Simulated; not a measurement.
Simulated powder pattern, Fe Kα, λ = 1.93735 Å (kinematic, ideal powder, no thermal factors, no anomalous dispersion; the 30 strongest lines at most, above 1 %, up to 2θ = 90°):

```csv
2θ (°),I/Imax (%)
43.29,100
50.42,24
74.08,42
89.87,38
```

The pattern belongs to a structure relaxed with DFT-PBE with PAW potentials.

### Question
Which compound is it?
(A) CuI, zinc blende
(B) CdS, zinc blende
(C) BP, zinc blende
(D) BeSe, zinc blende

### Answer
C, BP, zinc blende

### Question
Give the lattice parameters.

### Answer
a = 4.549 Å.

Space group F-43m (zinc blende). Symmetry was held in the PBE relaxation.

Potentials: the later of the program's two PAW sets.
